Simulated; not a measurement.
Q: YIn (CsCl type, Pm-3m) is relaxed with PBE (plane waves, PAW). What lattice parameters of the conventional cell result?

A: a = 3.768 Å.

The first step of the workflow began from a Materials Project structure, measured or hypothetical; the Crystallography Open Database files this formula in space group No. 221, but the cells were not matched. Its standing as an ambient phase is unchecked. The PBE relaxation kept the symmetry of its start; whether a distortion lowers the energy is not shown. No spin polarisation was allowed.

Potentials: the earlier of the program's two PAW sets.
